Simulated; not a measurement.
A relaxation computed with an electronic-structure code, from input to last step.

```yaml
crystal:
  lattice:
    - [4.2436725592, 0.0, 0.0]
    - [0.0, 4.2436725592, 0.0]
    - [0.0, 0.0, 9.0447754685]
  atoms:
    - { symbol: Ca, position: [0.5, 0.5, 0.5] }
    - { symbol: Ca, position: [0.0, 0.0, 0.5] }
    - { symbol: Ga, position: [0.5, 0.0, 0.1478] }
    - { symbol: Ga, position: [0.0, 0.5, 0.8522] }
    - { symbol: Sn, position: [0.5, 0.0, 0.661] }
    - { symbol: Sn, position: [0.0, 0.5, 0.339] }
    - { symbol: H, position: [0.5, 0.5, 0.0] }
    - { symbol: H, position: [0.0, 0.0, 0.0] }
basis:
  ecutwfc: 420
kpoints:
  mp_grid: { grid: [4, 4, 2] }
hamiltonian:
  xc: pbe
scf:
  occupations: { method: gaussian, width: 0.1 }
  lower_state_search: "off"
output:
  forces: true
  stress: true
  eigenvalues: true
relax:
  adjacent_minimum: "off"
  f_tol: 0.04
  max_steps: 70
  cell: { stress_tol: 0.4 }
```

```bash
dft run input.yaml --threads 1 --pin off --max-ram 2560MiB --backend cpu --events-out ev --progress --plain --runs-dir out
```

The calculation used an electronic-structure code, DFT PBE, scalar-relativistic, plane waves, PAW.

Of 15 frames 10 are shown, positions in Å and forces in eV/Å; the SCF threshold varies from step to step. Steps run on the plane waves of an earlier cell, with a Pulay correction in the pressure. The basis is chosen afresh for the last frame, the zero of the energies, and at times for earlier ones too; energy and pressure can step there, also at an unchanged geometry. Where two frames share a geometry here, they differ by under 2 meV/atom and 0.3 GPa.

```xyz
8
Lattice="4.2437 0.0000 0.0000 0.0000 4.2437 0.0000 0.0000 0.0000 9.0448" Properties=species:S:1:pos:R:3:forces:R:3 pbc="T T T" step=1 free_energy_over_end_meV_per_atom=1116.10 pressure_GPa=18.27
Ca    2.1218    2.1218    4.5224    0.0000    0.0000    0.0000
Ca    0.0000    0.0000    4.5224    0.0000    0.0000    0.0000
Ga    2.1218    0.0000    1.3368    0.0000    0.0000   -0.5665
Ga    0.0000    2.1218    7.7080    0.0000    0.0000    0.5665
Sn    2.1218    0.0000    5.9786    0.0000    0.0000    7.4751
Sn    0.0000    2.1218    3.0662    0.0000    0.0000   -7.4751
H     2.1218    2.1218    0.0000    0.0000    0.0000    0.0000
H     0.0000    0.0000    0.0000    0.0000    0.0000    0.0000
8
Lattice="4.3462 0.0000 0.0000 0.0000 4.3462 0.0000 0.0000 0.0000 9.2813" Properties=species:S:1:pos:R:3:forces:R:3 pbc="T T T" step=3 free_energy_over_end_meV_per_atom=511.54 pressure_GPa=4.59
Ca    2.1731    2.1731    4.6406    0.0000    0.0000    0.0000
Ca    0.0000    0.0000    4.6406    0.0000    0.0000    0.0000
Ga    2.1731    0.0000    1.3062    0.0000    0.0000   -0.5644
Ga    0.0000    2.1731    7.9751    0.0000    0.0000    0.5644
Sn    2.1731    0.0000    6.5349    0.0000    0.0000    2.8728
Sn    0.0000    2.1731    2.7464    0.0000    0.0000   -2.8728
H     2.1731    2.1731    0.0000    0.0000    0.0000    0.0000
H     0.0000    0.0000    0.0000    0.0000    0.0000    0.0000
8
Lattice="4.3520 0.0000 0.0000 0.0000 4.3520 0.0000 0.0000 0.0000 9.3365" Properties=species:S:1:pos:R:3:forces:R:3 pbc="T T T" step=4 free_energy_over_end_meV_per_atom=387.36 pressure_GPa=1.69
Ca    2.1760    2.1760    4.6683    0.0000    0.0000    0.0000
Ca    0.0000    0.0000    4.6683    0.0000    0.0000    0.0000
Ga    2.1760    0.0000    1.2325    0.0000    0.0000   -0.5411
Ga    0.0000    2.1760    8.1041    0.0000    0.0000    0.5411
Sn    2.1760    0.0000    6.7797    0.0000    0.0000    1.4596
Sn    0.0000    2.1760    2.5569    0.0000    0.0000   -1.4596
H     2.1760    2.1760    0.0000    0.0000    0.0000    0.0000
H     0.0000    0.0000    0.0000    0.0000    0.0000    0.0000
8
Lattice="4.4112 0.0000 0.0000 0.0000 4.4112 0.0000 0.0000 0.0000 8.8078" Properties=species:S:1:pos:R:3:forces:R:3 pbc="T T T" step=6 free_energy_over_end_meV_per_atom=223.48 pressure_GPa=0.60
Ca    2.2056    2.2056    4.4039    0.0000    0.0000    0.0000
Ca    0.0000    0.0000    4.4039    0.0000    0.0000    0.0000
Ga    2.2056    0.0000    0.7885    0.0000    0.0000    0.1487
Ga    0.0000    2.2056    8.0192    0.0000    0.0000   -0.1487
Sn    2.2056    0.0000    6.7744    0.0000    0.0000    0.5102
Sn    0.0000    2.2056    2.0334    0.0000    0.0000   -0.5102
H     2.2056    2.2056    0.0000    0.0000    0.0000    0.0000
H     0.0000    0.0000    0.0000    0.0000    0.0000    0.0000
8
Lattice="4.4747 0.0000 0.0000 0.0000 4.4747 0.0000 0.0000 0.0000 8.3624" Properties=species:S:1:pos:R:3:forces:R:3 pbc="T T T" step=7 free_energy_over_end_meV_per_atom=218.16 pressure_GPa=2.02
Ca    2.2373    2.2373    4.1812    0.0000    0.0000    0.0000
Ca    0.0000    0.0000    4.1812    0.0000    0.0000    0.0000
Ga    2.2373    0.0000    0.7314    0.0000    0.0000    1.7955
Ga    0.0000    2.2373    7.6310    0.0000    0.0000   -1.7955
Sn    2.2373    0.0000    6.5641    0.0000    0.0000   -1.1095
Sn    0.0000    2.2373    1.7983    0.0000    0.0000    1.1095
H     2.2373    2.2373    0.0000    0.0000    0.0000    0.0000
H     0.0000    0.0000    0.0000    0.0000    0.0000    0.0000
8
Lattice="4.5636 0.0000 0.0000 0.0000 4.5636 0.0000 0.0000 0.0000 7.8614" Properties=species:S:1:pos:R:3:forces:R:3 pbc="T T T" step=9 free_energy_over_end_meV_per_atom=94.10 pressure_GPa=-0.45
Ca    2.2818    2.2818    3.9307    0.0000    0.0000    0.0000
Ca    0.0000    0.0000    3.9307    0.0000    0.0000    0.0000
Ga    2.2818    0.0000    1.0257    0.0000    0.0000    0.8319
Ga    0.0000    2.2818    6.8357    0.0000    0.0000   -0.8319
Sn    2.2818    0.0000    6.2243    0.0000    0.0000    0.1312
Sn    0.0000    2.2818    1.6371    0.0000    0.0000   -0.1312
H     2.2818    2.2818    0.0000    0.0000    0.0000    0.0000
H     0.0000    0.0000    0.0000    0.0000    0.0000    0.0000
8
Lattice="4.6095 0.0000 0.0000 0.0000 4.6095 0.0000 0.0000 0.0000 7.4739" Properties=species:S:1:pos:R:3:forces:R:3 pbc="T T T" step=10 free_energy_over_end_meV_per_atom=38.45 pressure_GPa=0.13
Ca    2.3048    2.3048    3.7370    0.0000    0.0000    0.0000
Ca    0.0000    0.0000    3.7370    0.0000    0.0000    0.0000
Ga    2.3048    0.0000    1.1377    0.0000    0.0000    0.7641
Ga    0.0000    2.3048    6.3363    0.0000    0.0000   -0.7641
Sn    2.3048    0.0000    5.9809    0.0000    0.0000    0.0864
Sn    0.0000    2.3048    1.4930    0.0000    0.0000   -0.0864
H     2.3048    2.3048    0.0000    0.0000    0.0000    0.0000
H     0.0000    0.0000    0.0000    0.0000    0.0000    0.0000
8
Lattice="4.6020 0.0000 0.0000 0.0000 4.6020 0.0000 0.0000 0.0000 7.2344" Properties=species:S:1:pos:R:3:forces:R:3 pbc="T T T" step=12 free_energy_over_end_meV_per_atom=3.21 pressure_GPa=0.43
Ca    2.3010    2.3010    3.6172    0.0000    0.0000    0.0000
Ca    0.0000    0.0000    3.6172    0.0000    0.0000    0.0000
Ga    2.3010    0.0000    1.3993    0.0000    0.0000   -0.0876
Ga    0.0000    2.3010    5.8351    0.0000    0.0000    0.0876
Sn    2.3010    0.0000    5.9352    0.0000    0.0000    0.3161
Sn    0.0000    2.3010    1.2992    0.0000    0.0000   -0.3161
H     2.3010    2.3010    0.0000    0.0000    0.0000    0.0000
H     0.0000    0.0000    0.0000    0.0000    0.0000    0.0000
8
Lattice="4.6069 0.0000 0.0000 0.0000 4.6069 0.0000 0.0000 0.0000 7.2946" Properties=species:S:1:pos:R:3:forces:R:3 pbc="T T T" step=13 free_energy_over_end_meV_per_atom=0.94 pressure_GPa=0.12
Ca    2.3034    2.3034    3.6473    0.0000    0.0000    0.0000
Ca    0.0000    0.0000    3.6473    0.0000    0.0000    0.0000
Ga    2.3034    0.0000    1.4373    0.0000    0.0000    0.1304
Ga    0.0000    2.3034    5.8573    0.0000    0.0000   -0.1304
Sn    2.3034    0.0000    6.0730    0.0000    0.0000   -0.1677
Sn    0.0000    2.3034    1.2216    0.0000    0.0000    0.1677
H     2.3034    2.3034    0.0000    0.0000    0.0000    0.0000
H     0.0000    0.0000    0.0000    0.0000    0.0000    0.0000
8
Lattice="4.6035 0.0000 0.0000 0.0000 4.6035 0.0000 0.0000 0.0000 7.2982" Properties=species:S:1:pos:R:3:forces:R:3 pbc="T T T" step=15 free_energy_over_end_meV_per_atom=0.00 pressure_GPa=0.01
Ca    2.3018    2.3018    3.6491    0.0000    0.0000    0.0000
Ca    0.0000    0.0000    3.6491    0.0000    0.0000    0.0000
Ga    2.3018    0.0000    1.4445    0.0000    0.0000    0.0060
Ga    0.0000    2.3018    5.8537    0.0000    0.0000   -0.0060
Sn    2.3018    0.0000    6.0597    0.0000    0.0000   -0.0134
Sn    0.0000    2.3018    1.2385    0.0000    0.0000    0.0134
H     2.3018    2.3018    0.0000    0.0000    0.0000    0.0000
H     0.0000    0.0000    0.0000    0.0000    0.0000    0.0000
```

The start puts this composition into another compound's structure type, which needn't suit it. At the end the space group is P4/nmm (tolerance 0.05 Å).

The run took 2.3 min on 1 thread of Arm Neoverse V1 (shared host), peak memory 0.45 GiB.

The k mesh is coarse.